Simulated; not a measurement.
Input file for the program:

Input:
```yaml
crystal:
  lattice:
    - [1.73643, -2.59367, 0.0]
    - [1.73643, 2.59367, 0.0]
    - [0.0, 0.0, 5.10133]
  atoms:
    - { symbol: Mg, position: [0.729167, 0.270833, 0.75] }
    - { symbol: Mg, position: [0.270833, 0.729167, 0.25] }
kpoints:
  mp_grid: { grid: [11, 11, 7] }
basis: { xc_grid: 2 }
hamiltonian:
  xc: pbesol
  pseudopotentials: { paw: { folder: ./paw }, kind: paw }
scf:
  occupations: { method: gaussian, width: 0.1 }
relax:
  f_tol: 0.02
  max_steps: 150
  cell: {}
output: { eigenvalues: true }
```

Output (shortened):

```
Pseudopotential: Mg, paw, valence charge 10
Functional definition: PBEsol
Crystal: 2 atoms, lattice volume = 45.950 Å³
Basis set: ecut = 420 eV, 897 PW (Γ), exchange–correlation on 48×48×72 points (8 copies of the dense FFT grid, shifted against one another)
Bands: 14, of which v1, the nominal top of the filled ones, is band 10 counted from 1 (9 counted from 0)
Symmetry: 8 space group operations
Space group: Cmcm (ITA 63), of the structure as read, at distance tolerance 3.6e-5 Å
k-points: 144 of 847
SCF 1 converged in 6 iterations: F = -3824.057228 eV  dr2 = 7.09e-10
relax step   1: F+E_penalty+E_count = -3824.05722798 eV  Δ(F+E_penalty+E_count) = +0.000e0 eV  max|allowed force component| = 3.977e-2 eV/Å  Δτ_max = 0.0000 Å  P = -0.754 GPa  Ω = 45.950 Å³  (6 SCF iters, dr2 threshold 1.00e-7 eV, accepted)
Crystal: 2 atoms, lattice volume = 45.181 Å³
Basis set: ecut = 420 eV, 893 PW (Γ), exchange–correlation on 48×48×72 points (8 copies of the dense FFT grid, shifted against one another)
SCF 2 converged in 3 iterations: F = -3824.061371 eV  dr2 = 6.10e-8
relax step   2: F+E_penalty+E_count = -3824.06137135 eV  Δ(F+E_penalty+E_count) = -4.143e-3 eV  max|allowed force component| = 4.333e-2 eV/Å  Δτ_max = 0.0228 Å  P = -0.163 GPa  Ω = 45.181 Å³  energy of the carried Pulay correction = +2.350e-5 eV  (3 SCF …
Crystal: 2 atoms, lattice volume = 44.238 Å³
Basis set: ecut = 420 eV, 869 PW (Γ), exchange–correlation on 48×48×72 points (8 copies of the dense FFT grid, shifted against one another)
SCF 3 converged in 5 iterations: F = -3824.069372 eV  dr2 = 1.24e-10
relax step   3: F+E_penalty+E_count = -3824.06937232 eV  Δ(F+E_penalty+E_count) = -8.001e-3 eV  max|allowed force component| = 3.413e-2 eV/Å  Δτ_max = 0.1033 Å  P = +0.699 GPa  Ω = 44.238 Å³  energy of the carried Pulay correction = +5.283e-5 eV  (5 SCF …
Crystal: 2 atoms, lattice volume = 43.495 Å³
Basis set: ecut = 420 eV, 857 PW (Γ), exchange–correlation on 48×48×72 points (8 copies of the dense FFT grid, shifted against one another)
SCF 4 converged in 5 iterations: F = -3824.062983 eV  dr2 = 1.37e-9
relax step   4: F+E_penalty+E_count = -3824.06298297 eV  Δ(F+E_penalty+E_count) = +6.389e-3 eV  max|allowed force component| = 1.447e-1 eV/Å  Δτ_max = 0.1972 Å  P = +1.710 GPa  Ω = 43.495 Å³  energy of the carried Pulay correction = +7.638e-5 eV  (5 SCF …
Crystal: 2 atoms, lattice volume = 44.380 Å³
Basis set: ecut = 420 eV, 873 PW (Γ), exchange–correlation on 48×48×72 points (8 copies of the dense FFT grid, shifted against one another)
SCF 5 converged in 6 iterations: F = -3824.081444 eV  dr2 = 9.20e-12
relax step   5: F+E_penalty+E_count = -3824.08144360 eV  Δ(F+E_penalty+E_count) = -1.207e-2 eV  max|allowed force component| = 1.741e-2 eV/Å  Δτ_max = 0.0797 Å  P = +0.639 GPa  Ω = 44.380 Å³  energy of the carried Pulay correction = +4.839e-5 eV  (6 SCF iters, accepted)
Crystal: 2 atoms, lattice volume = 44.746 Å³
Basis set: ecut = 420 eV, 889 PW (Γ), exchange–correlation on 48×48×72 points (8 copies of the dense FFT grid, shifted against one another)
SCF 6 converged in 5 iterations: F = -3824.096671 eV  dr2 = 3.44e-10
relax step   6: F+E_penalty+E_count = -3824.09667110 eV  Δ(F+E_penalty+E_count) = -1.523e-2 eV  max|allowed force component| = 2.461e-2 eV/Å  Δτ_max = 0.0862 Å  P = +0.328 GPa  Ω = 44.746 Å³  energy of the carried Pulay correction = +3.695e-5 eV  (5 SCF …
Crystal: 2 atoms, lattice volume = 45.177 Å³
SCF 7 converged in 5 iterations: F = -3824.110577 eV  dr2 = 6.65e-10
relax step   7: F+E_penalty+E_count = -3824.11057712 eV  Δ(F+E_penalty+E_count) = -1.391e-2 eV  max|allowed force component| = 1.010e-1 eV/Å  Δτ_max = 0.0873 Å  P = -0.098 GPa  Ω = 45.177 Å³  energy of the carried Pulay correction = +2.361e-5 eV  (5 SCF …
Crystal: 2 atoms, lattice volume = 45.004 Å³
Basis set: ecut = 420 eV, 881 PW (Γ), exchange–correlation on 48×48×72 points (8 copies of the dense FFT grid, shifted against one another)
SCF 8 converged in 4 iterations: F = -3824.116485 eV  dr2 = 6.05e-9
relax step   8: F+E_penalty+E_count = -3824.11648477 eV  Δ(F+E_penalty+E_count) = -5.908e-3 eV  max|allowed force component| = 1.032e-2 eV/Å  Δτ_max = 0.0504 Å  P = +0.008 GPa  Ω = 45.004 Å³  energy of the carried Pulay correction = +2.894e-5 eV  (4 SCF …
Crystal: 2 atoms, lattice volume = 45.010 Å³
SCF 9 converged in 3 iterations: F = -3824.116593 eV  dr2 = 8.31e-10
relax step   9: F+E_penalty+E_count = -3824.11659288 eV  Δ(F+E_penalty+E_count) = -1.081e-4 eV  max|allowed force component| = 1.335e-3 eV/Å  Δτ_max = 0.0036 Å  P = +0.003 GPa  Ω = 45.010 Å³  energy of the carried Pulay correction = +2.877e-5 eV  (3 SCF …
Crystal: 2 atoms, lattice volume = 45.010 Å³
SCF 10 converged in 5 iterations: F = -3824.116581 eV  dr2 = 1.03e-12
relax step  10: F+E_penalty+E_count = -3824.11658136 eV  Δ(F+E_penalty+E_count) = +1.152e-5 eV  max|allowed force component| = 1.399e-3 eV/Å  Δτ_max = 0.0000 Å  P = +0.008 GPa  Ω = 45.010 Å³  stress off target by 1.43e-2 GPa  SCF on the basis re-selected at …
SCF converged after 5 iterations
Stability not checked: this state was not tested for a lower state beside it, because too few of the mixer's solves of this state at the end of the SCF gave a …
Free energy (F): -3824.116581 eV
Harris-Foulkes:  -3824.116581 eV  (|F-HF|=1.36e-12)
Internal energy: -3824.112213 eV  (E = F + TS)
E sigma→0 (E₀):  -3824.114397 eV
Entropy (-TS):   -0.004368 eV (-2.184 meV/atom)
Fermi energy:    5.697476 eV
--- Per-component energies (eV) ---
  E_band       = -709.734974
  E_kinetic    = 138.578141
  E_local      = -3412.364880  (includes V_loc(G=0)·N_el)
  E_nonlocal   = 391.966638
  E_hartree    = 1162.116086
  E_xc         = -51.499823
  E_vxc        = -66.741072  (∫ρ·V_xc dr)
  E_paw        = -580.064477  (= ΣΔE_a)
  E_vpaw       = -85.405735  (= ΣTr[D̂ρ^β])
  E_aug_tail   = -0.000291  (compensation charges beyond the density's cutoff)
  E_ewald      = -1472.961332
  E_core_change = 0.117725  (= ΣΔE_core)
  E_smearing   = -0.004368  (= −TS)
  E_closure    = 0.000000  (closes the sum)
  Σ components = -3824.116581   (vs F -3824.116581, Δ=0.00e0)
--- Forces (eV/Å), atoms counted from 1 ---
  atom   1  Mg     0.00000000    -0.00139877     0.00000000
  atom   2  Mg     0.00000000     0.00139877     0.00000000
  max |Σ_I F_I| component: 2.17e-19 eV/Å
--- Stress (GPa, compression-positive) ---
        0.014286       0.000000       0.000000
        0.000000       0.004155       0.000000
        0.000000       0.000000       0.005609
  P = ⅓ Tr σ = 0.0080 GPa (0.080 kbar)
--- Band table (eV; the first three rows and the last of 144) ---
  k-point 0: bands = ["-69.8931", "-69.8896", "-36.8546", "-36.8225", "-36.8225", "-36.8176", "-36.8167", "-36.8167", "-1.2859", "4.0815", "4.6074", "16.6234", "16.6317", "16.7508"]
  k-point 1: bands = ["-69.8929", "-69.8897", "-36.8528", "-36.8222", "-36.8222", "-36.8194", "-36.8170", "-36.8170", "-1.1677", "2.8605", "6.0308", "16.7076", "16.7158", "16.7239"]
  k-point 2: bands = ["-69.8924", "-69.8902", "-36.8477", "-36.8246", "-36.8214", "-36.8214", "-36.8178", "-36.8178", "-0.8141", "1.6184", "7.8796", "14.4755", "16.9775", "16.9853"]
  k-point 143: bands = ["-69.8895", "-69.8893", "-36.8505", "-36.8489", "-36.8285", "-36.8266", "-36.8260", "-36.8247", "3.7066", "4.4231", "5.5624", "6.2676", "13.1277", "13.4870"]
--- Relaxed structure (9 steps of the walk, 8 accepted, 1 SCFs on fresh bases) ---
  F+E_penalty+E_count = -3824.11658136 eV   max|allowed force component| = 1.399e-3 eV/Å   (the final SCF, on the basis selected at the relaxed cell)
  cell:  # Å, volume = 45.0096 Å³
    - [1.5941089529531225, -2.762054977978669, 0.0]
    - [1.5941089529531225, 2.762054977978669, 0.0]
    - [0.0, 0.0, 5.1112280555543785]
  atoms:
    - { symbol: Mg, position: [0.6664647591985793, 0.3335352408014206, 0.7499999999999999] }
    - { symbol: Mg, position: [0.3335352408014206, 0.6664647591985793, 0.24999999999999997] }
```

Cost: about 60 core-seconds (a rough figure) on shared cores.

The start is a distorted hcp cell of space group Cmcm. The PBEsol relaxation brought it back to hcp (Mg type, P6_3/mmc), up to small remainders within the relaxation's tolerances.

Potentials: the earlier of the program's two PAW sets. The files were generated under PBE; for other functionals the program regenerates the frozen cores, and for LDA and PBEsol the local potential too.

The program is a plane-wave DFT code.
